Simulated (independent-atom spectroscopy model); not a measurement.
Angle-resolved photoemission from 0.41 nm WO₃ on Si

Calculated: angle-resolved photoelectron peak ratio of a uniform film on a substrate, with effective attenuation lengths from TPP-2M inelastic mean free paths (nominal band gaps) corrected for elastic scattering by the single-scattering albedo, Dirac-Hartree-Slater cross sections, magic-angle geometry in the dipole approximation. Angles are from the surface normal. Film WO₃ (6.34 g/cm³) on Si (2.33 g/cm³), photon energy 5414.7 eV, peaks W 3d5/2 (film) and Si 1s (substrate).

Attenuation lengths: 4.59 nm for the film peak in the film, 4.56 nm for the substrate peak in the film and 6.42 nm in the substrate.

The ratio is R = R∞·[1 − exp(−d/(L_f cos θ))]/exp(−d/(L_s cos θ)), with L_f and L_s the first two lengths and R∞ = 0.8762 the ratio of the bulk signals, which holds the third.

```tsv
emission angle (°)	film/substrate ratio
0	0.0819
10	0.0832
20	0.0874
30	0.0953
40	0.108
45	0.118
50	0.131
55	0.148
```
